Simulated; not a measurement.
How the vibrations of GaSbAs₂ change with volume

Level of theory: DFT PBE, scalar-relativistic, plane waves, PAW. Plane waves to 420 eV; Γ-centred k mesh 10×10×6; Fermi-Dirac smearing of 0.15 eV. No spin polarisation. Phonons by linear response, acoustic sum rule imposed.

Equilibrium structure at this level:
```
Ga Sb As
1.0
     4.18860    0.00000    0.00000
     0.00000    4.18860    0.00000
     0.00000    0.00000    6.60050
Ga Sb As
1 1 2
Direct
  0.50000 0.50000 0.00000
  0.00000 0.00000 0.50000
  0.50000 0.00000 0.78639
  0.00000 0.50000 0.21361
```

The cell was built by swapping an element in a database structure (itself possibly hypothetical) and relaxing; it need not be the stable form of this composition. In a metal, frequencies depend on the k mesh and the smearing, soft modes most.

Cells at 0.98 and 1.02 times the equilibrium volume were relaxed in shape and atoms as far as symmetry leaves them free; γ = −d ln ν / d ln V, modes matched by rank.

(1) Give the optical frequencies at Γ (cm⁻¹) at the three volumes and the mode Grüneisen parameters.

(2) What pressures hold the two strained cells, and what bulk modulus follows?

## Answers

(1)
| 0.98 V | V | 1.02 V | γ | degeneracy |
| --- | --- | --- | --- | --- |
| 35 | 39 | 43 | -5.24 | 2 |
| 122 | 119 | 118 | 0.83 | 1 |
| 158 | 155 | 152 | 1.02 | 2 |
| 173 | 168 | 162 | 1.55 | 1 |
| 205 | 200 | 195 | 1.17 | 1 |
| 211 | 203 | 196 | 1.82 | 2 |

(2) 0.78 GPa at 0.98 V and -0.73 GPa at 1.02 V, so B = −dP/d ln V ≈ 38 GPa.

Wall time of the runs, where recorded: PBE fixed-volume relaxation (2 runs, 4 atoms), 56 to 66 s each; PBE cell relaxation (4 atoms), 97 s; PBE phonon run (3 runs), 3.1 to 5 min each. They ran on 2 threads of Intel Xeon Platinum 8488C (Sapphire Rapids) or virtual AMD Turin (Zen 5). Each time covers all that its run computed. The hosts were shared with other jobs. The program was a development build.
